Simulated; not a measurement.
**Question.** Each is relaxed and computed with plane-wave PAW PBE. Which is the only metal?
(A) GeS, wurtzite
(B) GeSe, wurtzite
(C) SiGe, Pmma (Si on 2e, Si on 2f, Ge on 2e, Ge on 2f)
(D) TaGe2, P6/mmm (Ta on 1a, Ge on 2d)

**Answer.** D, TaGe2, P6/mmm (Ta on 1a, Ge on 2d). TaGe2: metal; SiGe: gap 0.37 eV (indirect); GeS: gap 1.00 eV (indirect); GeSe: gap 0.91 eV (indirect). Constructed cells (a structure type filled with these elements, in neither database checked): TaGe2, P6/mmm (Ta on 1a, Ge on 2d); GeS, wurtzite; GeSe, wurtzite. Typed or built starts, not in the databases checked: SiGe, Pmma (Si on 2e, Si on 2f, Ge on 2e, Ge on 2f). None of the four is the usual ambient phase: GeS and GeSe are layered orthorhombic crystals, TaGe2 takes the hexagonal CrSi2 type, and SiGe is a disordered diamond-type alloy. All cells were relaxed under the symmetry of their starts (and spin orders); stability against distortions was not tested throughout. Rows with no word on spin ran without spin polarisation. Scalar-relativistic: spin–orbit coupling is off unless named, which matters more the heavier the elements.

Potentials: the later of the program's two PAW sets.
